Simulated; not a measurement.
TaTe:
```cif
data_Ta2Te2
_chemical_formula_sum 'Ta2 Te2'
_space_group_name_H-M_alt 'P 1'
_space_group_IT_number 1
_cell_length_a 4.82857
_cell_length_b 3.41519
_cell_length_c 4.85716
_cell_angle_alpha 90.000
_cell_angle_beta 90.000
_cell_angle_gamma 90.000
loop_
_space_group_symop_operation_xyz
  'x, y, z'
loop_
_atom_site_label
_atom_site_type_symbol
_atom_site_fract_x
_atom_site_fract_y
_atom_site_fract_z
_atom_site_occupancy
Ta1 Ta 0.25000 0.00000 0.76288 1
Ta2 Ta 0.75000 0.00000 0.23712 1
Te1 Te 0.25000 0.50000 0.25341 1
Te2 Te 0.75000 0.50000 0.74659 1
```

This is the PBE-relaxed structure.

### Question
All from plane-wave PAW PBE, unless another level is named. Give the electronic character.

### Answer
metallic (no gap).

### Question
And the density of states at the Fermi level?

### Answer
1.2 states/eV per atom (mean over ±0.08 eV).

### Question
Give the formation energy from the elements (no fitted shifts).

### Answer
0.21 eV/atom.

Space group Pmma. The start of the workflow was typed in or built on a structure type; neither database checked (COD, Materials Project) lists it. Its standing as an ambient phase is unchecked. The cell keeps a stress of up to 0.2 GPa. Symmetry was held in the PBE relaxation; its stability against distortions is not shown here. The run is not spin-polarised. Its formation energy is positive at this level, so the cell may be metastable or incomplete. The references are the lowest solids computed at this level, not always the standard phases. Scalar-relativistic: spin–orbit coupling is off unless named, which matters more the heavier the elements.

Potentials: the later of the program's two PAW sets.
